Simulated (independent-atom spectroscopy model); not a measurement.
**ThB₂Ir₃: electron backscattering and penetration**

Material: ThB₂Ir₃, density 16.599 g/cm³ (from a cell in the Crystallography Open Database). Monte Carlo simulation with 6000 electron tracks, free-atom Dirac elastic cross sections and the Joy-Luo stopping power; no straggling, secondaries or channelling.

Input settings:

```yaml
task: "sem"
elements: ["Th", "B", "Ir"]
counts: [1, 2, 3]
density: 16.599   # g/cm^3
beam_energy: [7, 20, 50]   # keV
tilt: 0   # deg
```

Beam tilt 0° from the normal.

| beam (keV) | backscatter coefficient | mean exit energy / beam energy | depth holding 99 % of tracks (nm) | median deposition depth (nm) | radius holding 90 % of exits (nm) |
| --- | --- | --- | --- | --- | --- |
| 7 | 0.45 | 0.75 | 130 | 37 | 60 |
| 20 | 0.48 | 0.77 | 610 | 180 | 310 |
| 50 | 0.50 | 0.78 | 2600 | 730 | 1300 |

Run: 1.8 s of CPU time on 1 thread of Intel(R) Xeon(R) Processor @ 2.60GHz (shared host), peak memory 0.87 GiB.
